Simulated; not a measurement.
Unnamed-code input:

Unnamed-code input:
```yaml
crystal:
  lattice:
    - [2.9372044098, 0.0, 0.0]
    - [-1.4686022049, 2.543693635, 0.0]
    - [0.0, 0.0, 7.5697]
  atoms:
    - { symbol: Ta, position: [0.3333333333, 0.6666666667, 0.6994] }
    - { symbol: Ta, position: [0.3333333333, 0.6666666667, 0.3006] }
    - { symbol: Si, position: [0.0, 0.0, 0.0] }
    - { symbol: B, position: [0.0, 0.0, 0.5] }
    - { symbol: B, position: [0.6666666667, 0.3333333333, 0.5] }
kpoints:
  mp_grid: { grid: [9, 9, 3] }
basis: { xc_grid: 2 }
hamiltonian:
  xc: pbesol
  pseudopotentials: { paw: { folder: ./paw }, kind: paw }
scf:
  occupations: { method: gaussian, width: 0.05 }
relax:
  f_tol: 0.02
  max_steps: 150
  cell: {}
output: { eigenvalues: true }
```

Output (shortened):

```
Relaxation: its limit of steps is 150 (relax.max_steps)
Pseudopotentials: kind: paw
Pseudopotential: Ta, paw, valence charge 13
Pseudopotential: Si, paw, valence charge 4
Pseudopotential: B, paw, valence charge 3
Functional definition: PBEsol
Crystal: 5 atoms, lattice volume = 56.556 Å³
Basis set: ecut = 420 eV, 1081 PW (Γ), exchange–correlation on 40×40×108 points (8 copies of the dense FFT grid, shifted against one another)
Bands: 23, of which v1, the nominal top of the filled ones, is band 18 counted from 1 (17 counted from 0)
Symmetry: 12 space group operations
Space group: P-6m2 (ITA 187), of the structure as read, at distance tolerance 3.8e-5 Å
k-points: 24 of 243 (time reversal used)
PAW frozen core: Ta, regenerated for the run's functional, and the local potential with it
PAW frozen core: Si, regenerated for the run's functional, and the local potential with it
PAW frozen core: B, regenerated for the run's functional, and the local potential with it
Initial density: superposition of atomic densities (chi_scale 0.1, normalization cell, long waves kept (reshape's long-wave potential 0.05 eV rms))
Initial wavefunctions: pseudopotential atomic-orbital guess
Eigensolver: davidson
Functional: x = pbesol(κ = 0.804, μ = 0.12345679012345678), c = pbesol(β = 0.046)
all-band conjugate gradients solve this SCF's bands
SCF 1 converged in 8 iterations: F = -20543.672927 eV  dr2 = 1.56e-9
relax step   1: F+E_penalty+E_count = -20543.67292693 eV  Δ(F+E_penalty+E_count) = +0.000e0 eV  max|allowed force component| = 3.664e0 eV/Å  Δτ_max = 0.0000 Å  P = +22.311 GPa  Ω = 56.556 Å³  (8 SCF iters, dr2 threshold 1.00e-7 eV, accepted)
density extrapolation: transplant  |δρ|_rms = 3.458e-2 e/Å³  SAD shift = 2.361e-1 e/Å³
Crystal: 5 atoms, lattice volume = 57.450 Å³
Basis set: ecut = 420 eV, 1093 PW (Γ), exchange–correlation on 40×40×108 points (8 copies of the dense FFT grid, shifted against one another)
Initial density: handed on by an earlier stage of this run
Initial wavefunctions: those handed on with the density
SCF 2 converged in 7 iterations: F = -20544.791999 eV  dr2 = 1.81e-8
relax step   2: F+E_penalty+E_count = -20544.79199932 eV  Δ(F+E_penalty+E_count) = -1.119e0 eV  max|allowed force component| = 6.202e-1 eV/Å  Δτ_max = 0.1508 Å  P = +7.230 GPa  Ω = 57.450 Å³  energy of the carried Pulay correction = -4.534e-4 eV  (7 SCF …
density extrapolation: transplant  |δρ|_rms = 3.254e-2 e/Å³  SAD shift = 6.319e-2 e/Å³
Crystal: 5 atoms, lattice volume = 58.507 Å³
Basis set: ecut = 420 eV, 1139 PW (Γ), exchange–correlation on 40×40×108 points (8 copies of the dense FFT grid, shifted against one another)
SCF 3 converged in 6 iterations: F = -20544.957336 eV  dr2 = 7.66e-8
relax step   3: F+E_penalty+E_count = -20544.95733584 eV  Δ(F+E_penalty+E_count) = -1.653e-1 eV  max|allowed force component| = 4.941e-1 eV/Å  Δτ_max = 0.0307 Å  P = +2.165 GPa  Ω = 58.507 Å³  energy of the carried Pulay correction = -9.802e-4 eV  (6 SCF …
density extrapolation: transplant  |δρ|_rms = 3.108e-2 e/Å³  SAD shift = 3.735e-2 e/Å³
Crystal: 5 atoms, lattice volume = 58.675 Å³
SCF 4 converged in 6 iterations: F = -20544.973267 eV  dr2 = 3.69e-9
relax step   4: F+E_penalty+E_count = -20544.97326680 eV  Δ(F+E_penalty+E_count) = -1.593e-2 eV  max|allowed force component| = 9.184e-2 eV/Å  Δτ_max = 0.0259 Å  P = +0.830 GPa  Ω = 58.675 Å³  energy of the carried Pulay correction = -1.063e-3 eV  (6 SCF …
density extrapolation: transplant  |δρ|_rms = 3.113e-2 e/Å³  SAD shift = 5.821e-3 e/Å³
Crystal: 5 atoms, lattice volume = 58.923 Å³
Basis set: ecut = 420 eV, 1163 PW (Γ), exchange–correlation on 40×40×108 points (8 copies of the dense FFT grid, shifted against one another)
SCF 5 converged in 5 iterations: F = -20544.974210 eV  dr2 = 8.78e-9
relax step   5: F+E_penalty+E_count = -20544.97421032 eV  Δ(F+E_penalty+E_count) = -9.435e-4 eV  max|allowed force component| = 9.837e-3 eV/Å  Δτ_max = 0.0027 Å  P = -0.405 GPa  Ω = 58.923 Å³  energy of the carried Pulay correction = -1.185e-3 eV  (5 SCF …
density extrapolation: transplant  |δρ|_rms = 3.113e-2 e/Å³  SAD shift = 2.394e-3 e/Å³
Crystal: 5 atoms, lattice volume = 58.826 Å³
SCF 6 converged in 3 iterations: F = -20544.974405 eV  dr2 = 3.08e-7
relax step   6: F+E_penalty+E_count = -20544.97440544 eV  Δ(F+E_penalty+E_count) = -1.951e-4 eV  max|allowed force component| = 4.151e-3 eV/Å  Δτ_max = 0.0014 Å  P = -0.004 GPa  Ω = 58.826 Å³  energy of the carried Pulay correction = -1.138e-3 eV  (3 SCF …
Crystal: 5 atoms, lattice volume = 58.826 Å³
Basis set: ecut = 420 eV, 1163 PW (Γ), exchange–correlation on 48×48×96 points (8 copies of the dense FFT grid, shifted against one another)
Initial wavefunctions: pseudopotential atomic-orbital guess (no wavefunctions were taken with the density)
SCF 7 converged in 5 iterations: F = -20544.979109 eV  dr2 = 3.11e-11
relax step   7: F+E_penalty+E_count = -20544.97910933 eV  Δ(F+E_penalty+E_count) = -4.704e-3 eV  max|allowed force component| = 5.191e-3 eV/Å  Δτ_max = 0.0000 Å  P = +0.074 GPa  Ω = 58.826 Å³  stress off target by 1.21e-1 GPa  SCF on the basis re-selected at …
density extrapolation: transplant  |δρ|_rms = 3.120e-2 e/Å³  SAD shift = 5.668e-4 e/Å³
Crystal: 5 atoms, lattice volume = 58.848 Å³
SCF 8 converged in 3 iterations: F = -20544.979115 eV  dr2 = 2.91e-8
relax step   8: F+E_penalty+E_count = -20544.97911491 eV  Δ(F+E_penalty+E_count) = -5.579e-6 eV  max|allowed force component| = 9.916e-4 eV/Å  Δτ_max = 0.0003 Å  P = -0.002 GPa  Ω = 58.848 Å³  energy of the carried Pulay correction = -9.595e-6 eV  (3 SCF …
Crystal: 5 atoms, lattice volume = 58.848 Å³
SCF 9 converged in 4 iterations: F = -20544.979129 eV  dr2 = 1.19e-11
relax step   9: F+E_penalty+E_count = -20544.97912866 eV  Δ(F+E_penalty+E_count) = -1.375e-5 eV  max|allowed force component| = 7.540e-4 eV/Å  Δτ_max = 0.0000 Å  P = -0.002 GPa  Ω = 58.848 Å³  stress off target by 5.36e-3 GPa  SCF on the basis re-selected at …
SCF converged after 4 iterations
Stability not checked: this state was not tested for a lower state beside it, because too few of the mixer's solves of this state at the end of the SCF gave a …
Free energy (F): -20544.979129 eV
Harris-Foulkes:  -20544.979129 eV  (|F-HF|=0.00e0)
Internal energy: -20544.975176 eV  (E = F + TS)
E sigma→0 (E₀):  -20544.977153 eV
Entropy (-TS):   -0.003952 eV (-0.790 meV/atom)
Fermi energy:    17.023455 eV
--- Per-component energies (eV) ---
  E_band       = -176.930423
  E_kinetic    = 935.437624
  E_local      = -1449.822133  (includes V_loc(G=0)·N_el)
  E_nonlocal   = 20.606596
  E_hartree    = 566.460000
  E_xc         = -764.098482
  E_vxc        = -598.736313  (∫ρ·V_xc dr)
  E_paw        = -17010.942673  (= ΣΔE_a)
  E_vpaw       = -217.336376  (= ΣTr[D̂ρ^β])
  E_aug_tail   = 0.000231  (compensation charges beyond the density's cutoff)
  E_ewald      = -2843.104748
  E_core_change = 0.488408  (= ΣΔE_core)
  E_smearing   = -0.003952  (= −TS)
  E_closure    = 0.000000  (closes the sum)
  Σ components = -20544.979129   (vs F -20544.979129, Δ=0.00e0)
--- Forces (eV/Å), atoms counted from 1 ---
  atom   1  Ta     0.00000000     0.00000000    -0.00075403
  atom   2  Ta     0.00000000     0.00000000     0.00075403
  atom   3  Si     0.00000000     0.00000000     0.00000000
  atom   4  B      0.00000000     0.00000000     0.00000000
  atom   5  B      0.00000000     0.00000000     0.00000000
  max |Σ_I F_I| component: 4.09e-17 eV/Å
--- Stress (GPa, compression-positive) ---
        0.000138       0.000000       0.000000
        0.000000       0.000138       0.000000
        0.000000       0.000000      -0.005355
  P = ⅓ Tr σ = -0.0017 GPa (-0.017 kbar)
  The stress holds the Pulay correction. Without it, at fixed plane waves, as pw.x and ABINIT print it: P = -0.0720 GPa
  The stress includes an estimate of the error left by incomplete SCF convergence (largest component  0.0000 GPa; it does not cover the PAW one-centre terms).
--- Band table (eV; the first three rows and the last of 24) ---
  k-point 0: bands = ["-50.8551", "-50.8453", "-17.7379", "-17.4635", "-17.1646", "-17.1646", "-17.1406", "-17.1406", "3.2147", "7.0222", "8.4025", "13.2189", "13.3213", "13.3213", "15.4170", "16.1518", "16.1518", "16.7037", "16.7037", "18.8044", "19.0520", "19.0520", "19.4408"]
  k-point 1: bands = ["-50.8546", "-50.8458", "-17.7112", "-17.4916", "-17.1631", "-17.1631", "-17.1421", "-17.1421", "3.4151", "6.0824", "9.7608", "12.3102", "13.3474", "13.3474", "15.9083", "16.3386", "16.3386", "16.5047", "16.5047", "18.0211", "18.7050", "18.7050", "19.5068"]
  k-point 2: bands = ["-50.8513", "-50.8416", "-17.7250", "-17.4536", "-17.2314", "-17.2050", "-17.1800", "-17.1553", "3.4546", "7.1275", "8.7748", "12.5180", "13.0746", "13.4355", "14.9189", "15.8290", "16.1360", "16.1641", "17.0487", "18.7580", "19.2603", "19.2920", "19.8185"]
  k-point 23: bands = ["-50.8184", "-50.8098", "-17.5890", "-17.5517", "-17.5413", "-17.5199", "-17.5090", "-17.3893", "7.3787", "7.3829", "9.3562", "10.0547", "12.4754", "13.1652", "13.1669", "13.3174", "13.6997", "15.6319", "19.0037", "19.4844", "19.5708", …
  band table: 23 of 23 bands, residual norms ≤ 1.0e-3 eV
--- Relaxed structure (7 steps of the walk, 7 accepted, 2 SCFs on fresh bases) ---
  F+E_penalty+E_count = -20544.97912866 eV   max|allowed force component| = 7.540e-4 eV/Å   (the final SCF, on the basis selected at the relaxed cell)
to start a new deck from the relaxed geometry:
  cell:  # Å, volume = 58.8475 Å³
    - [3.138714236118603, 0.0, 1.0973468832218798e-18]
    - [-1.5693571180593016, 2.7182062636985784, -5.486734416109396e-19]
    - [2.8280587739146347e-18, 0.0, 6.89753587857333]
  atoms:
    - { symbol: Ta, position: [0.33333333333333337, 0.6666666666666667, 0.7273118803321781] }
    - { symbol: Ta, position: [0.33333333333333337, 0.6666666666666667, 0.2726881196678221] }
    - { symbol: Si, position: [-1.4802973661453342e-17, -2.3684757860264052e-17, 2.6783862802328953e-19] }
    - { symbol: B, position: [-1.480297366145334e-17, -2.3684757860264052e-17, 0.5] }
    - { symbol: B, position: [0.6666666666666667, 0.33333333333333337, 0.5] }
```

Cost: about 50 core-seconds (a rough figure) on shared cores.

The start of the workflow was typed in or built on a structure type; neither database checked (COD, Materials Project) lists it. Its standing as an ambient phase is unchecked. The PBEsol relaxation kept the symmetry of its start; whether a distortion lowers the energy is not shown. The run is not spin-polarised. Scalar-relativistic: spin–orbit coupling is off unless named, which matters more the heavier the elements.

Potentials: the earlier of the program's two PAW sets. The files were generated under PBE; for other functionals the program regenerates the frozen cores, and for LDA and PBEsol the local potential too.

The unnamed code is a plane-wave DFT program.
